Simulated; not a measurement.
AuIr:
```xyz
2
Lattice="2.5526 0.0000 0.0000 0.0000 4.7299 0.0000 0.0000 0.0000 26.0000" Properties=species:S:1:pos:R:3 pbc="T T F"
Au     0.0000     0.0000    13.0000
Ir     1.2763     2.3650    13.0000
```
The layer is periodic in x and y and isolated along z.

Relaxed with PBE.

### Question
Tabulate the total density of states from the unnamed program at the PBE level (PAW).

### Answer
States/eV per cell of 2 atoms, means over 0.25 eV bins, energy of the bin centre from the Fermi level.

```
E (eV)  total
------  -----
-7.85    0.28
-7.60    0.35
-7.35    0.39
-7.10    0.49
-6.85    0.79
-6.60    1.35
-6.35    1.63
-6.10    2.13
-5.85    2.40
-5.60    1.74
-5.35    1.44
-5.10    1.12
-4.85    1.25
-4.60    2.41
-4.35    2.36
-4.10    4.05
-3.85    5.17
-3.60    3.61
-3.35    2.01
-3.10    3.56
-2.85    3.16
-2.60    3.85
-2.35    3.66
-2.10    3.58
-1.85    2.89
-1.60    2.60
-1.35    2.39
-1.10    3.07
-0.85    3.52
-0.60    3.34
-0.35    5.39
-0.10    4.46
0.15     2.15
0.40     1.39
0.65     1.30
0.90     1.53
1.15     0.73
1.40     0.70
1.65     0.67
1.90     0.67
2.15     0.70
2.40     0.73
2.65     0.77
2.90     0.82
3.15     0.81
3.40     0.81
3.65     0.67
3.90     0.66
4.15     0.69
4.40     0.63
4.65     0.66
```

Space group Pmmm. The layer was typed in or built on a layer type; whether it exists free-standing was not checked. It is flat by the symmetry kept. The PBE relaxation kept the symmetry of its start; its stability against distortions is not shown here. No spin polarisation was allowed. Scalar-relativistic: spin–orbit coupling is off unless named, which matters more the heavier the elements.

Potentials: the later of the program's two PAW sets.
